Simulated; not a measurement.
The relaxed structure here is a generated cell of TaRu: the first start was made by placing the elements on the sites of a structure type, and the end was not matched to a known phase here, so it may be hypothetical.

One stationary structure of TaRu. Space group Pnma (No. 62). Level of theory: PBE (plane waves to 420 eV, PAW, scalar-relativistic).

```cif
data_Ru4Ta4
_chemical_formula_sum 'Ru4 Ta4'
_space_group_name_H-M_alt 'Pnma'
_space_group_IT_number 62
_space_group_name_Hall '-P 2ac 2n'
_cell_length_a 5.36938
_cell_length_b 4.45349
_cell_length_c 5.42905
_cell_angle_alpha 90.000
_cell_angle_beta 90.000
_cell_angle_gamma 90.000
loop_
_atom_site_label
_atom_site_type_symbol
_atom_site_symmetry_multiplicity
_atom_site_Wyckoff_symbol
_atom_site_fract_x
_atom_site_fract_y
_atom_site_fract_z
_atom_site_occupancy
Ru1 Ru 4 c 0.07901 0.25000 0.84908 1
Ta1 Ta 4 c 0.14752 0.25000 0.37685 1
```

For TaRu, the volume per atom is 16.23 Å³, the band gap is zero (metallic) and the density of states at the Fermi level comes out as about 0.82 states/eV/atom (0.05 eV Fermi–Dirac broadening, 9×11×9 k-mesh). The shortest distances comes out as Ru–Ta 2.59 Å; Ru–Ru 2.89 Å; Ta–Ta 3.02 Å and the k-mesh comes out as 9×11×9.

Band energies at high-symmetry points (eV from the Fermi level; labels of this space group; no spin-orbit coupling), from −5 eV up to 1.3 eV:

```
point                                                                                                                                                                         energies
-----  -------------------------------------------------------------------------------------------------------------------------------------------------------------------------------
Γ                       -4.77 -4.64 -4.13 -4.09 -4.05 -3.68 -3.63 -3.59 -3.54 -3.01 -2.86 -2.45 -2.39 -2.26 -2.00 -1.93 -1.81 -1.67 -1.45 -1.28 -1.16 -1.03 -0.73 -0.11 0.12 0.84 1.33
X                            -4.84 -4.84 -4.65 -4.65 -4.53 -4.53 -3.95 -3.95 -3.09 -3.09 -2.82 -2.82 -1.96 -1.96 -1.74 -1.74 -1.57 -1.57 -0.90 -0.90 -0.62 -0.62 -0.47 -0.47 0.62 0.62
S                                          -4.66 -4.66 -4.66 -4.66 -3.35 -3.35 -3.35 -3.35 -2.91 -2.91 -2.91 -2.91 -1.75 -1.75 -1.75 -1.75 -0.85 -0.85 -0.85 -0.85 0.64 0.64 0.64 0.64
Y                    -4.34 -4.34 -4.19 -4.19 -3.37 -3.37 -2.67 -2.67 -2.52 -2.52 -2.44 -2.44 -2.25 -2.25 -1.87 -1.87 -1.24 -1.24 -0.30 -0.30 -0.23 -0.23 0.47 0.47 1.04 1.04 1.19 1.19
Z        -4.28 -4.28 -4.03 -4.03 -3.43 -3.43 -3.36 -3.36 -3.31 -3.31 -2.75 -2.75 -2.50 -2.50 -2.17 -2.17 -1.77 -1.77 -1.34 -1.34 -0.82 -0.82 -0.71 -0.71 0.29 0.29 1.02 1.02 1.27 1.27
U                              -4.21 -4.21 -3.94 -3.94 -3.60 -3.60 -3.27 -3.27 -3.19 -3.19 -2.48 -2.48 -1.86 -1.86 -1.66 -1.66 -1.06 -1.06 -0.56 -0.56 -0.35 -0.35 0.00 0.00 1.34 1.34
R              -4.69 -4.69 -4.69 -4.69 -4.03 -4.03 -4.03 -4.03 -3.39 -3.39 -3.39 -3.39 -2.81 -2.81 -2.81 -2.81 -1.61 -1.61 -1.61 -1.61 -1.35 -1.35 -1.35 -1.35 -0.11 -0.11 -0.11 -0.11
T      -4.90 -4.90 -4.73 -4.73 -4.21 -4.21 -4.03 -4.03 -3.05 -3.05 -2.90 -2.90 -2.89 -2.89 -2.33 -2.33 -2.05 -2.05 -1.97 -1.97 -1.73 -1.73 -1.19 -1.19 -0.09 -0.09 0.11 0.11 0.61 0.61
```

No spin polarisation in the result.

The run could not lose the symmetry of its start: the end is stationary, and may be a saddle point rather than a minimum.
